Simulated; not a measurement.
A plane-wave DFT run (scalar-relativistic PAW potentials unless the input names others): input and command.

```yaml
crystal:
  lattice:
    - [1.6341889496, 0.9434994299, 4.210462731]
    - [-1.6341889496, 0.9434994299, 4.210462731]
    - [0.0, -1.88699886, 4.210462731]
  atoms:
    - { symbol: In, position: [0.5, 0.5, 0.5] }
    - { symbol: Pt, position: [0.0, 0.0, 0.0] }
basis:
  ecutwfc: 420
kpoints:
  mp_grid: { grid: [15, 15, 15] }
hamiltonian:
  xc: pbesol
scf:
  occupations: { method: gaussian, width: 0.1 }
  max_iter: 80
output:
  forces: true
  EIGENVALUES: true
  stress: true
```

```bash
dft run input.yaml --threads 1 --pin off --max-ram 1331MiB --backend cpu --events-out ev --progress --plain --runs-dir out
```

Task: What is wrong with this input?

Result: The program refuses it, because of a misspelt key (the key output.eigenvalues typed as EIGENVALUES). With the key spelt rightly it is accepted.

Abridged log:
```
Error: YAML parse error: error: line 20 column 3: unknown field `EIGENVALUES`, expected one of write_density, write_potential, write_potential_components, volumetric_format, write_bands, fatbands, populations, hubbard, elf, band_densities, bader, dos, optics, efg, charged_corrections, wannier, polarization, topological_invariants, transmission, current_voltage, crpa, pair_interaction, rpa_energy, embedding, core_levels, xc_energy_on_converged_density, boltztrap, local_orbitals, orbitals, eigenstates, states_by_energy, atomic_orbital_hamiltonian, active_space, given_orbital_levels, support_matr ...
  --> <input>:20:3
   |
18 | output:
19 |   forces: true
20 |   EIGENVALUES: true
   |   ^ unknown field `EIGENVALUES`, expected one of write_density, write_potential, write_potential_components, volumetric_format, write_bands, fatbands, populations, hubbard, elf, band_densities, bader, dos, optics, efg, charged_corrections, wannier, polarization, topological_invariants, transmission, current_voltage, crpa, pair_interaction, rpa_energy, embedding, core_levels, xc_energy_on_converged_density, boltztrap, local_orbitals, orbitals, eigenstates, states_by_energy, atomic_orbital_hamiltonian, active_space, given_orbital_levels, support_matrices, forces, stress, cutoff_correction,  ...
21 |   stress: true
   |
```